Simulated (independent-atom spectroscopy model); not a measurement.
**X-ray reflectivity of La₂O₃ / SrTiO₃**

Model calculation of the specular X-ray reflectivity by Parratt recursion with Névot-Croce roughness and Henke factors; no beam divergence or background; θ is the grazing angle of incidence, not 2θ. Photon energy 10000 eV; layers from the top.

```
 layer  density (g/cm³)  thickness (nm)  roughness of its top (nm)
 La₂O₃             5.76            38.7                       0.54
SrTiO₃             5.12       substrate                       0.66
```

| θ (°) | log₁₀ R |
| --- | --- |
| 0.07 | -0.02 |
| 0.09 | -0.03 |
| 0.11 | -0.04 |
| 0.13 | -0.05 |
| 0.15 | -0.06 |
| 0.17 | -0.08 |
| 0.19 | -0.09 |
| 0.21 | -0.12 |
| 0.23 | -0.17 |
| 0.25 | -0.28 |
| 0.27 | -0.59 |
| 0.29 | -0.87 |
| 0.31 | -1.10 |
| 0.33 | -1.33 |
| 0.35 | -1.42 |
| 0.37 | -1.60 |
| 0.39 | -1.77 |
| 0.41 | -1.83 |
| 0.43 | -1.93 |
| 0.45 | -2.10 |
| 0.47 | -2.20 |
| 0.49 | -2.23 |
| 0.51 | -2.32 |
| 0.53 | -2.47 |
| 0.55 | -2.55 |
| 0.57 | -2.56 |
| 0.59 | -2.64 |
| 0.61 | -2.78 |
| 0.63 | -2.85 |
| 0.65 | -2.86 |
| 0.67 | -2.91 |
| 0.69 | -3.04 |
| 0.71 | -3.13 |
| 0.73 | -3.13 |
| 0.75 | -3.16 |
| 0.77 | -3.27 |
| 0.79 | -3.38 |
| 0.81 | -3.40 |
| 0.83 | -3.40 |
| 0.85 | -3.48 |
| 0.87 | -3.60 |
| 0.89 | -3.65 |
| 0.91 | -3.64 |
| 0.93 | -3.68 |
| 0.95 | -3.79 |
| 0.97 | -3.88 |
| 0.99 | -3.88 |
| 1.01 | -3.89 |
| 1.03 | -3.97 |
| 1.05 | -4.08 |

The reflectivity stays below one half from 0.27° on. Away from its ends the grid shows no minima deeper than 0.02 in log₁₀ R, and log₁₀ R is -4.1 at 1.05°.
